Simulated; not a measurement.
Li2ZrO3:
```yaml
crystal:
  lattice:
    - [2.68496, 4.51715, 0.00000]
    - [-2.68496, 4.51715, 0.00000]
    - [-2.02295, 0.00000, 5.00258]
  atoms:
    - { symbol: Li, position: [0.25864, 0.25864, 0.25000] }
    - { symbol: Li, position: [0.74136, 0.74136, 0.75000] }
    - { symbol: Li, position: [0.57500, 0.57500, 0.25000] }
    - { symbol: Li, position: [0.42500, 0.42500, 0.75000] }
    - { symbol: Zr, position: [0.90865, 0.90865, 0.25000] }
    - { symbol: Zr, position: [0.09135, 0.09135, 0.75000] }
    - { symbol: O, position: [0.50000, 0.00000, 0.00000] }
    - { symbol: O, position: [0.00000, 0.50000, 0.50000] }
    - { symbol: O, position: [0.84473, 0.30662, 0.98734] }
    - { symbol: O, position: [0.15527, 0.69338, 0.01266] }
    - { symbol: O, position: [0.30662, 0.84473, 0.51266] }
    - { symbol: O, position: [0.69338, 0.15527, 0.48734] }
```

Relaxed with r²SCAN.

Task: Give charges and volumes of the independent atoms from Bader basins, DFT-r²SCAN with PAW potentials.

Result: 

```
atom  Bader charge (e)  Bader volume (Å³)
----  ----------------  -----------------
Li1              +0.90                3.1
Li3              +0.90                3.1
Zr5              +2.61                9.8
O7               -1.47               14.9
O9               -1.47               14.8
```

Space group C2/c. The workflow started from a Materials Project entry (that database holds measured and hypothetical structures alike); the Crystallography Open Database files this formula in space group No. 15, but the cells were not matched. Whether it is the stable phase at ambient conditions was not checked. The r²SCAN relaxation kept the symmetry of its start; its stability against distortions is not shown here. No spin polarisation was allowed.

Potentials: the later of the program's two PAW sets.
